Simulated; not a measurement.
## From the elastic tensor of MgAl to moduli and sound speeds

Theory: DFT PBE, scalar-relativistic, plane waves, PAW. Settings: 420 eV plane-wave cutoff, Γ-centred 8×8×8 mesh, Fermi-Dirac smearing of 0.15 eV. No spin polarisation.

Space group Fd-3m (No. 227), cubic, a = 8.550 Å. Mg has 6 Al at 3.02 Å and 6 Mg at 3.02 Å; around Al lie 6 Al at 3.02 Å and 6 Mg at 3.02 Å.

The cell was found from a structure generator's guess, not taken from experiment. In a metal, frequencies and elastic constants depend on the k mesh and the smearing, soft modes and shear constants most.

Relaxed-ion constants (GPa, on the Cartesian axes of the calculation):
C11 = 91.1, C12 = 32.3, C13 = 32.3, C22 = 91.1, C23 = 32.3, C33 = 91.1, C44 = 31.0, C55 = 31.0, C66 = 31.0 GPa; the others vanish.

Density 2.180 g/cm³; 8 atoms in 156.27 Å³.

With S = C⁻¹: B_V = (C11+C22+C33+2(C12+C13+C23))/9, G_V = (C11+C22+C33−C12−C13−C23+3(C44+C55+C66))/15, 1/B_R = S11+S22+S33+2(S12+S13+S23), 15/G_R = 4(S11+S22+S33−S12−S13−S23)+3(S44+S55+S66); Hill is their mean. Then v_l = √((B+4G/3)/ρ), v_t = √(G/ρ), v_m = [(2/v_t³+1/v_l³)/3]^(−1/3) and Θ = (ħ/k_B)·v_m·(6π²n/V)^(1/3) for n atoms in the volume V; E = 9BG/(3B+G), ν = (3B−2G)/(2(3B+G)) and A^U = 5G_V/G_R + B_V/B_R − 6.

```
Bulk modulus, Voigt / Reuss / Hill          : 51.9 / 51.9 / 51.9 GPa
Shear modulus, Voigt / Reuss / Hill         : 30.4 / 30.4 / 30.4 GPa
Young's modulus                             : 76 GPa
Poisson ratio                               : 0.255
Pugh ratio B/G                              : 1.71 (under 1.75, the rule of thumb for brittle)
Universal anisotropy index                  : 0.00
Longitudinal and transverse sound speeds    : 6510 and 3732 m/s
Debye temperature from the mean sound speed : 458 K
```

The PBE elastic-constant run behind this (8 atoms in its input) took 3 min (wall time) on one thread of Arm Neoverse N1, with a peak memory of 0.7 GiB. Command: `dft run input.yaml --threads 1 --pin off --max-ram 2560MiB --backend cpu --events-out ev --progress --plain --runs-dir out`. The host was shared with other jobs. The program was a development build.
